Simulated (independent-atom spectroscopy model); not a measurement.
X-ray reflectivity of SrTiO₃ / Co / VO₂ / MoSe₂ / SiC

Calculated: specular X-ray reflectivity by Parratt recursion with Névot-Croce roughness and Henke factors; no beam divergence or background; θ is the grazing angle of incidence, not 2θ. Photon energy 8047.8 eV; layers from the top.

```tsv
layer	density (g/cm³)	thickness (nm)	roughness of its top (nm)
SrTiO₃	4.41	3.77	0.27
Co	7.88	1.7	0.54
VO₂	4.31	8.8	0.16
MoSe₂	6.29	11.7	0.62
SiC	3.21	substrate	0.62
```

(θ (°), log₁₀ R): (0.090, -0.02), (0.130, -0.03), (0.170, -0.04), (0.210, -0.05), (0.250, -0.08), (0.290, -0.15), (0.330, -0.60), (0.370, -0.97), (0.410, -0.77), (0.450, -1.23), (0.490, -1.64), (0.530, -1.60), (0.570, -1.96), (0.610, -2.80), (0.650, -2.42), (0.690, -2.29), (0.730, -2.61), (0.770, -3.47), (0.810, -5.04), (0.850, -5.88), (0.890, -3.59), (0.930, -3.02), (0.970, -2.91), (1.010, -3.14), (1.050, -3.44), (1.090, -3.15), (1.130, -2.96), (1.170, -3.00), (1.210, -3.14), (1.250, -3.13), (1.290, -3.06), (1.330, -3.12), (1.370, -3.37), (1.410, -3.68), (1.450, -3.74), (1.490, -3.73), (1.530, -3.92), (1.570, -4.32), (1.610, -4.64), (1.650, -4.71), (1.690, -5.07), (1.730, -5.40), (1.770, -4.84), (1.810, -4.64), (1.850, -4.66), (1.890, -4.59), (1.930, -4.41), (1.970, -4.34), (2.010, -4.40), (2.050, -4.48)

The reflectivity stays below one half from 0.33° on. Away from its ends the grid shows 8 minima deeper than 0.02 in log₁₀ R, and log₁₀ R is -4.5 at 2.05°.
